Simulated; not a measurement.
Input for the program (plane-wave DFT, PAW):

```yaml
crystal:
  lattice:
    - [3.6279802059, -0.0346478866, -0.0346478866]
    - [-0.0346478866, 3.6279802059, 0.0346478866]
    - [-0.0346478866, 0.0346478866, 3.6279802059]
  atoms:
    - { symbol: In, position: [0.4950009915, 0.5049990085, 0.5049990085] }
    - { symbol: Ag, position: [0.0049990085, -0.0049990085, -0.0049990085] }
basis:
  ecutwfc: 420
kpoints:
  mp_grid: { grid: [12, 12, 12] }
hamiltonian:
  xc: pbe
scf:
  occupations: { method: gaussian, width: 0.1 }
output:
  forces: true
  stress: true
  eigenvalues: true
```

It can be run as
```bash
dft run input.yaml --threads 1 --pin off --backend cpu --events-out ev --progress --plain --runs-dir out  # memory cap (--max-ram) not shown
```

Level of theory: DFT PBE, scalar-relativistic, plane waves, PAW.

Abridged output:

```
Pseudopotentials: kind: paw
Pseudopotential: In, paw, valence charge 13, recommended cutoff 420 eV (normal)
Pseudopotential: Ag, paw, valence charge 19, recommended cutoff 420 eV (normal)
Functional definition: PBE
Crystal: 2 atoms, lattice volume = 47.739 Å³
Basis set: ecut = 420 eV, 925 PW (Γ), exchange–correlation on 50×50×50 points (8 copies of the dense FFT grid, shifted against one another)
Bands: 20, of which v1, the nominal top of the filled ones, is band 16 counted from 1 (15 counted from 0)
Symmetry: 6 space group operations
Space group: R3m (ITA 160), of the structure as read, at distance tolerance 3.6e-5 Å
k-points: 189 of 1728 (time reversal used)
Initial density: superposition of atomic densities (neutral atoms: chi_scale 0, normalization atom), corrected by the library's trained network
Initial wavefunctions: pseudopotential atomic-orbital guess
Functional: x = pbe(κ = 0.804, μ = 0.21951497), c = pbe(β = 0.06672455)
SCF iter   1: F=—  HF=-13188.266394 eV  |F-HF|=—  |Δ(HF+E_count)|=         —  Δρ=1.34e-3  dr2=1.32e-3  ethr=1.77e-3  ⟨swp⟩=5.8  Hψ=15776  notcnv=0
SCF iter   2: F=—  HF=-13188.266477 eV  |F-HF|=—  |Δ(HF+E_count)|=   8.28e-5  Δρ=8.18e-4  dr2=4.47e-4  ethr=4.13e-6  ⟨swp⟩=2.1  Hψ=6719  notcnv=0
SCF iter   3: F=—  HF=-13188.266431 eV  |F-HF|=—  |Δ(HF+E_count)|=   4.62e-5  Δρ=2.72e-4  dr2=6.31e-5  ethr=1.40e-6  ⟨swp⟩=1.2  Hψ=3999  notcnv=0
SCF iter   4: F=—  HF=-13188.266421 eV  |F-HF|=—  |Δ(HF+E_count)|=   1.04e-5  Δρ=1.02e-4  dr2=3.88e-6  ethr=1.97e-7  ⟨swp⟩=2.0  Hψ=4951  notcnv=0
SCF iter   5: F=—  HF=-13188.266421 eV  |F-HF|=—  |Δ(HF+E_count)|=   1.58e-7  Δρ=2.18e-5  dr2=3.00e-7  ethr=1.21e-8  ⟨swp⟩=2.5  Hψ=6348  notcnv=0
SCF iter   6: F=-13188.266421 eV  HF=-13188.266421 eV  |F-HF|=5.36e-9  |Δ(HF+E_count)|=   2.03e-8  Δρ=7.98e-6  dr2=2.80e-8  ethr=3.13e-10  ⟨swp⟩=5.1  Hψ=14498  notcnv=0
SCF 1 converged in 6 iterations: F = -13188.266421 eV  dr2 = 2.80e-8
SCF converged after 6 iterations
Free energy (F): -13188.266421 eV
Harris-Foulkes:  -13188.266421 eV  (|F-HF|=5.36e-9)
Internal energy: -13188.263460 eV  (E = F + TS)
E sigma→0 (E₀):  -13188.264940 eV
Entropy (-TS):   -0.002961 eV (-1.481 meV/atom)
Fermi energy:    11.523169 eV
--- Per-component energies (eV) ---
  E_band       = -352.078513
  E_kinetic    = 766.954515
  E_local      = -3834.486391  (includes V_loc(G=0)·N_el)
  E_nonlocal   = 446.787259
  E_hartree    = 1656.987133
  E_xc         = -399.286763
  E_vxc        = -332.751218  (∫ρ·V_xc dr)
  E_paw        = -8055.380823  (= ΣΔE_a)
  E_vpaw       = -712.551520  (= ΣTr[D̂ρ^β])
  E_aug_tail   = 0.000335  (compensation charges beyond the density's cutoff)
  E_ewald      = -3769.838724
  E_smearing   = -0.002961  (= −TS)
--- Forces (eV/Å), atoms counted from 1 ---
  atom   1  In     0.02590224    -0.02590224    -0.02590224
  atom   2  Ag    -0.02590737     0.02590737     0.02590737
--- Stress (GPa, compression-positive) ---
       -3.985263      -0.059956      -0.059956
       -0.059956      -3.985263       0.059956
       -0.059956       0.059956      -3.985263
  P = ⅓ Tr σ = -3.9853 GPa (-39.853 kbar)
--- Band table (eV; the first three rows and the last of 189) ---
  k-point 0: bands = ["-80.5363", "-44.0192", "-44.0192", "-44.0097", "-3.0477", "-3.0477", "-2.8854", "-2.8854", "-2.8844", "3.0965", "6.7119", "6.7119", "7.3282", "7.3282", "7.3474", "14.5856", "14.5856", "14.7540", "16.4416", "19.3154"]
  k-point 1: bands = ["-80.5362", "-44.0194", "-44.0192", "-44.0098", "-3.0466", "-3.0376", "-2.8885", "-2.8880", "-2.8843", "3.1815", "6.7144", "6.7302", "7.3011", "7.3117", "7.3380", "13.7172", "14.7169", "14.8315", "16.9643", "19.3435"]
  k-point 2: bands = ["-80.5362", "-44.0199", "-44.0191", "-44.0100", "-3.0436", "-3.0100", "-2.8970", "-2.8967", "-2.8824", "3.4351", "6.7210", "6.7759", "7.2293", "7.2479", "7.3332", "12.2354", "15.0994", "15.1985", "17.4556", "19.4272"]
  k-point 188: bands = ["-80.5359", "-44.0228", "-44.0228", "-44.0136", "-3.0006", "-2.9959", "-2.9959", "-2.7950", "-2.7950", "6.3889", "6.3889", "6.3919", "7.6106", "7.6106", "9.9543", "13.3576", "13.7105", "13.7105", "14.0540", "14.2810"]
```

Self-consistency was reached.

Cost: the PBE single point behind this (2 atoms in its input) took 17 s on one thread (processor not recorded). The program was a development build.
